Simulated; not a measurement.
Input:

Input:
```yaml
crystal:
  lattice:
    - [2.9946093062, 0.0, 0.0]
    - [0.0, 2.9946093062, 0.0]
    - [0.0, 0.0, 2.9995231883]
  atoms:
    - { symbol: Al, position: [0.5, 0.5, 0.5] }
    - { symbol: Os, position: [0.0, 0.0, 0.0] }
kpoints:
  mp_grid: { grid: [14, 14, 14] }
hamiltonian:
  xc: r2scan
  pseudopotentials: { paw: { folder: ./paw }, kind: paw }
scf:
  occupations: { method: gaussian, width: 0.1 }
relax:
  f_tol: 0.002
  max_steps: 60
  cell: { stress_tol: 0.015 }
output: { eigenvalues: true }
```

Output (shortened):

```
Pseudopotential: Al, paw, valence charge 3
Pseudopotential: Os, paw, valence charge 16
Functional definition: r2SCAN
Crystal: 2 atoms, lattice volume = 26.899 Å³
Basis set: ecut = 500 eV, 691 PW (Γ), exchange–correlation on 96×96×96 points (64 copies of the dense FFT grid, shifted against one another)
Bands: 14, of which v1, the nominal top of the filled ones, is band 10 counted from 1 (9 counted from 0)
Symmetry: 16 space group operations
Space group: P4/mmm (ITA 123), of the structure as read, at distance tolerance 3.0e-5 Å
k-points: 288 of 2744
iter 1 solved again at ethr=1.64e-3 eV; its pass at ethr=3.10e-3 eV (dr2=3.12e-1 eV) is discarded
SCF iter   1: F=—  HF=-11940.080470 eV  |F-HF|=—  |Δ(HF+E_count)|=         —  Δρ=4.17e-2  dr2=3.11e-1  dr2_τ=3.79e-2  ethr=1.64e-3  ⟨swp⟩=1.0  Hψ=26620  notcnv=0
preconditioner: auto → none
SCF iter   2: F=—  HF=-11940.153093 eV  |F-HF|=—  |Δ(HF+E_count)|=   7.26e-2  Δρ=2.58e-2  dr2=1.26e-1  dr2_τ=6.21e-3  ethr=1.64e-3  ⟨swp⟩=2.0  Hψ=5355  notcnv=0
SCF iter   3: F=—  HF=-11940.150570 eV  |F-HF|=—  |Δ(HF+E_count)|=   2.52e-3  Δρ=1.50e-2  dr2=8.92e-2  dr2_τ=1.24e-2  ethr=6.65e-4  ⟨swp⟩=2.0  Hψ=6842  notcnv=0
SCF iter   4: F=—  HF=-11940.127287 eV  |F-HF|=—  |Δ(HF+E_count)|=   2.33e-2  Δρ=1.40e-3  dr2=2.49e-4  dr2_τ=7.31e-5  ethr=4.69e-4  ⟨swp⟩=2.4  Hψ=7763  notcnv=0  defer=26
SCF iter   5: F=—  HF=-11940.126965 eV  |F-HF|=—  |Δ(HF+E_count)|=   3.22e-4  Δρ=3.08e-4  dr2=2.28e-5  dr2_τ=5.20e-6  ethr=1.31e-6  ⟨swp⟩=2.1  Hψ=6330  notcnv=0  defer=29
SCF iter   6: F=—  HF=-11940.126977 eV  |F-HF|=—  |Δ(HF+E_count)|=   1.18e-5  Δρ=7.37e-5  dr2=1.16e-6  dr2_τ=9.31e-8  ethr=1.20e-7  ⟨swp⟩=2.0  Hψ=5293  notcnv=0  defer=29
SCF iter   7: F=-11940.126977 eV  HF=-11940.126977 eV  |F-HF|=6.97e-10  |Δ(HF+E_count)|=   2.74e-7  Δρ=5.57e-6  dr2=6.22e-9  dr2_τ=8.68e-10  ethr=5.26e-10  ⟨swp⟩=5.6  Hψ=18312  notcnv=0
SCF 1 converged in 7 iterations: F = -11940.126977 eV  dr2 = 6.22e-9
relax step   1: F+E_penalty+E_count = -11940.12697685 eV  Δ(F+E_penalty+E_count) = +0.000e0 eV  max|allowed force component| = 0.0 eV/Å  Δτ_max = 0.0000 Å  P = +0.165 GPa  Ω = 26.899 Å³  (7 SCF iters, dr2 threshold 1.00e-7 eV, accepted)
Crystal: 2 atoms, lattice volume = 26.926 Å³
iter 1 solved again at ethr=1.95e-8 eV; its pass at ethr=3.10e-3 eV (dr2=3.71e-6 eV) is discarded
SCF iter   1: F=—  HF=-11940.126911 eV  |F-HF|=—  |Δ(HF+E_count)|=         —  Δρ=2.01e-4  dr2=6.74e-6  dr2_τ=1.07e-4  ethr=1.95e-8  ⟨swp⟩=3.0  Hψ=25998  notcnv=0
preconditioner: auto → none
SCF iter   2: F=—  HF=-11940.126999 eV  |F-HF|=—  |Δ(HF+E_count)|=   8.80e-5  Δρ=1.14e-4  dr2=1.54e-6  dr2_τ=2.16e-7  ethr=1.95e-8  ⟨swp⟩=2.0  Hψ=6692  notcnv=0
SCF iter   3: F=—  HF=-11940.126999 eV  |F-HF|=—  |Δ(HF+E_count)|=   1.02e-7  Δρ=6.03e-5  dr2=3.14e-7  dr2_τ=1.72e-8  ethr=8.12e-9  ⟨swp⟩=1.1  Hψ=4104  notcnv=0
SCF iter   4: F=-11940.126999 eV  HF=-11940.127000 eV  |F-HF|=3.89e-8  |Δ(HF+E_count)|=   2.05e-7  Δρ=1.23e-5  dr2=4.84e-8  dr2_τ=9.22e-9  ethr=9.81e-10  ⟨swp⟩=5.0  Hψ=16151  notcnv=0
SCF 2 converged in 4 iterations: F = -11940.126999 eV  dr2 = 4.84e-8
relax step   2: F+E_penalty+E_count = -11940.12699949 eV  Δ(F+E_penalty+E_count) = -2.264e-5 eV  max|allowed force component| = 0.0 eV/Å  Δτ_max = 0.0000 Å  P = -0.090 GPa  Ω = 26.926 Å³  energy of the carried Pulay correction = -6.766e-6 eV  (4 SCF iters, …
Crystal: 2 atoms, lattice volume = 26.916 Å³
iter 1 solved again at ethr=1.75e-9 eV; its pass at ethr=3.10e-3 eV (dr2=3.32e-7 eV) is discarded
SCF iter   1: F=—  HF=-11940.127001 eV  |F-HF|=—  |Δ(HF+E_count)|=         —  Δρ=5.84e-5  dr2=5.25e-7  dr2_τ=1.13e-5  ethr=1.75e-9  ⟨swp⟩=3.0  Hψ=25980  notcnv=0
preconditioner: auto → none
SCF iter   2: F=—  HF=-11940.127011 eV  |F-HF|=—  |Δ(HF+E_count)|=   9.51e-6  Δρ=3.68e-5  dr2=1.78e-7  dr2_τ=1.96e-8  ethr=1.75e-9  ⟨swp⟩=2.0  Hψ=6747  notcnv=0
SCF iter   3: F=-11940.127011 eV  HF=-11940.127011 eV  |F-HF|=1.35e-8  |Δ(HF+E_count)|=   3.51e-9  Δρ=1.95e-5  dr2=3.47e-8  dr2_τ=3.18e-9  ethr=2.57e-10  ⟨swp⟩=2.4  Hψ=13634  notcnv=0
SCF 3 converged in 3 iterations: F = -11940.127011 eV  dr2 = 3.47e-8
relax step   3: F+E_penalty+E_count = -11940.12701102 eV  Δ(F+E_penalty+E_count) = -1.153e-5 eV  max|allowed force component| = 0.0 eV/Å  Δτ_max = 0.0000 Å  P = -0.001 GPa  Ω = 26.916 Å³  energy of the carried Pulay correction = -4.395e-6 eV  (3 SCF iters, …
Crystal: 2 atoms, lattice volume = 26.916 Å³
iter 1 solved again at ethr=4.53e-9 eV; its pass at ethr=3.10e-3 eV (dr2=8.60e-7 eV) is discarded
SCF iter   1: F=—  HF=-11940.127018 eV  |F-HF|=—  |Δ(HF+E_count)|=         —  Δρ=2.02e-5  dr2=3.54e-8  dr2_τ=7.28e-9  ethr=4.53e-9  ⟨swp⟩=3.8  Hψ=33481  notcnv=0
preconditioner: auto → none
SCF iter   2: F=—  HF=-11940.127018 eV  |F-HF|=—  |Δ(HF+E_count)|=   9.22e-8  Δρ=1.05e-5  dr2=9.60e-9  dr2_τ=1.04e-9  ethr=1.86e-10  ⟨swp⟩=2.0  Hψ=5272  notcnv=0
SCF iter   3: F=—  HF=-11940.127018 eV  |F-HF|=—  |Δ(HF+E_count)|=   7.57e-9  Δρ=5.02e-6  dr2=9.06e-9  dr2_τ=1.56e-9  ethr=5.05e-11  ⟨swp⟩=2.1  Hψ=5758  notcnv=0
SCF iter   4: F=—  HF=-11940.127018 eV  |F-HF|=—  |Δ(HF+E_count)|=   2.23e-9  Δρ=3.81e-7  dr2=1.49e-11  dr2_τ=5.32e-12  ethr=4.77e-11  ⟨swp⟩=2.4  Hψ=5534  notcnv=0
SCF iter   5: F=-11940.127018 eV  HF=-11940.127018 eV  |F-HF|=7.28e-12  |Δ(HF+E_count)|=  2.36e-11  Δρ=9.56e-8  dr2=8.26e-13  dr2_τ=1.43e-13  ethr=1.00e-12  ⟨swp⟩=5.1  Hψ=15165  notcnv=0
SCF 4 converged in 5 iterations: F = -11940.127018 eV  dr2 = 8.26e-13
relax step   4: F+E_penalty+E_count = -11940.12701830 eV  Δ(F+E_penalty+E_count) = -7.280e-6 eV  max|allowed force component| = 0.0 eV/Å  Δτ_max = 0.0000 Å  P = -0.001 GPa  Ω = 26.916 Å³  stress off target by 5.83e-4 GPa  SCF on the basis re-selected at this …
basis re-selected at this cell: Δ(F+E_penalty+E_count) = -7.280e-6 eV, ΔP = +0.000 GPa vs the last step
the relaxation is at rest under the 16 symmetry operations that the run kept from its start: a minimum is not shown …
SCF converged after 5 iterations
Stability not checked: this state was not tested for a lower state beside it, because too few of the mixer's solves of this state at the end of the SCF gave a …
Free energy (F): -11940.127018 eV
Harris-Foulkes:  -11940.127018 eV  (|F-HF|=7.28e-12)
Internal energy: -11940.119915 eV  (E = F + TS)
E sigma→0 (E₀):  -11940.123467 eV
Entropy (-TS):   -0.007103 eV (-3.552 meV/atom)
Fermi energy:    17.409341 eV
--- Per-component energies (eV) ---
  E_band       = -157.761835
  E_kinetic    = 521.021113
  E_local      = -1406.684133  (includes V_loc(G=0)·N_el)
  E_nonlocal   = 208.590764
  E_hartree    = 535.965410
  E_xc         = -256.104711
  E_vxc        = -302.975756  (∫ρ·V_xc dr)
  E_paw        = -9551.162484  (= ΣΔE_a)
  E_vpaw       = -267.058344  (= ΣTr[D̂ρ^β])
  E_aug_tail   = 0.000244  (compensation charges beyond the density's cutoff)
  E_vtau       = 17.413458  (kinetic-family band-sum trace: ∫τ·v_τ [+ j·A + Jᵃ·Aᵃ] dr)
  E_ewald      = -1991.300846
  E_core_change = -0.445273  (= ΣΔE_core)
  E_smearing   = -0.007103  (= −TS)
  E_closure    = 0.000000  (closes the sum)
  Σ components = -11940.127018   (vs F -11940.127018, Δ=0.00e0)
  [band-id]    e_kinetic+e_local+e_nonlocal+2·e_hartree+e_vxc+e_vpaw+e_augmentation_tail+e_vtau = -157.761834   (vs E_band -157.761835, Δ=1.59e-6)
--- Forces (eV/Å), atoms counted from 1 ---
  atom   1  Al     0.00000000     0.00000000     0.00000000
  atom   2  Os     0.00000000     0.00000000     0.00000000
  max |Σ_I F_I| component: 0.0 eV/Å
--- Stress (GPa, compression-positive) ---
       -0.000583       0.000000       0.000000
        0.000000      -0.000583       0.000000
        0.000000       0.000000      -0.000450
  P = ⅓ Tr σ = -0.0005 GPa (-0.005 kbar)
--- Band table (eV; the first three rows and the last of 288) ---
  k-point 0: bands = ["-69.7576", "-28.4833", "-28.4833", "-28.4833", "5.9534", "13.1128", "13.1128", "17.8376", "17.8376", "17.8376", "23.4012", "23.4012", "23.4012", "29.4666"]
  k-point 1: bands = ["-69.7571", "-28.4954", "-28.4823", "-28.4823", "6.0649", "13.1532", "13.1543", "17.6602", "17.6602", "17.8542", "22.9282", "23.6513", "23.6513", "29.1083"]
  k-point 2: bands = ["-69.7557", "-28.5291", "-28.4795", "-28.4795", "6.3932", "13.2397", "13.2739", "17.2239", "17.2239", "17.9013", "21.9167", "24.3044", "24.3044", "28.2365"]
  k-point 287: bands = ["-69.7287", "-28.6680", "-28.6680", "-28.6680", "11.8733", "11.8733", "11.8733", "19.9782", "19.9782", "20.1899", "21.0845", "21.0845", "21.0845", "26.7673"]
--- Relaxed structure (3 steps of the walk, 3 accepted, 1 SCFs on fresh bases) ---
  F+E_penalty+E_count = -11940.12701830 eV   max|allowed force component| = 0.0 eV/Å   (the final SCF, on the basis selected at the relaxed cell)
  cell:  # Å, volume = 26.9162 Å³
    - [2.9968933358703307, 0.0, 0.0]
    - [0.0, 2.9968933358703307, 0.0]
    - [0.0, 0.0, 2.996891185278564]
  atoms:
    - { symbol: Al, position: [0.5, 0.5, 0.5] }
    - { symbol: Os, position: [0.0, 0.0, 0.0] }
```

Cost: about 80 core-seconds (a rough figure) on shared cores.

Space group of the relaxed cell: Pm-3m (CsCl type), within a small tolerance. The starting cell was generated by putting these elements on the sites of a structure type, not taken from a measured structure; CsCl-type AlOs is itself a reported compound, though the Crystallography Open Database copy checked does not list it. The r²SCAN relaxation began from a slightly tetragonal cell (P4/mmm), kept its 16 symmetry operations and became cubic; its stability against distortions is not shown here. The run is not spin-polarised. Scalar-relativistic: spin–orbit coupling is off unless named, which matters more the heavier the elements.

Potentials: the earlier of the program's two PAW sets. The files were generated under PBE; for other functionals the program regenerates the frozen cores, and for LDA and PBEsol the local potential too.

The program is a plane-wave DFT code.
